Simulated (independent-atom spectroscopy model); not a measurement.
**Tb₃TaO₇: ion backscattering**

Material: Tb₃TaO₇, density 8.651 g/cm³ (from a DFT-relaxed cell). Calculated for a thin film: kinematic factor at the mean atomic weight, Rutherford cross section in the laboratory frame with L'Ecuyer screening, area = atoms × cross section. Energy loss, isotope splitting and nuclear resonances are left out, resolution is ideal, and atoms about as light as the ion give no peak.

Conditions: 2 MeV ⁴He ions, scattering angle 170°.

```tsv
energy (keV)	assignment	relative intensity	kinematic factor	cross section (b/sr)
725	O	3.2	0.3625	0.0741
1810	Tb	100.0	0.9048	5.48
1832	Ta	42.0	0.9159	6.90
```
